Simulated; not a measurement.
MoRu₃ (space group P6_3/mmc)

```
MoRu3
1.0
    5.46078     0.00000     0.00000
   -2.73039     4.72917     0.00000
    0.00000     0.00000     4.32736
Mo Ru
2 6
Cartesian
  2.73039   1.57639   1.08184
  0.00000   3.15278   3.24552
  4.09655   0.78764   3.24552
 -1.36616   3.94154   1.08184
  1.36616   3.94154   1.08184
  1.36423   0.78764   3.24552
  2.73039   3.15390   3.24552
  0.00000   1.57528   1.08184
```

This relaxed cell (volume V₀) is scaled evenly in all directions, its shape held. The atoms relax within the cell's symmetry.

Calculation: r2SCAN (plane waves to 500 eV, PAW, scalar-relativistic). k mesh 10×10×11 (Γ-centred), Fermi-Dirac smearing 0.05 eV. E stands for the smeared free energy. Compression counts positive. With the shape held, the modulus is that of even scaling; a crystal free to change shape is softer. MoRu3 is run without spin polarisation. MoRu3 was relaxed with its symmetry unable to fall. This structure of MoRu3 comes from the Materials Project and wasn't matched to a measured cell, so whether it has been observed is unchecked. The zero of ΔE is the relaxed starting cell.

The scan covers V/V₀ from 0.900 to 1.100 in 9 points.

### Question
What is the fitted pressure derivative B₀′?

### Answer
4.6.

### Question
What bulk modulus at fixed cell shape B₀ follows from a third-order Birch-Murnaghan fit?

### Answer
319 GPa.

(A scan under strain: stresses follow from slopes of the energy per volume, elastic moduli from its curvatures.)
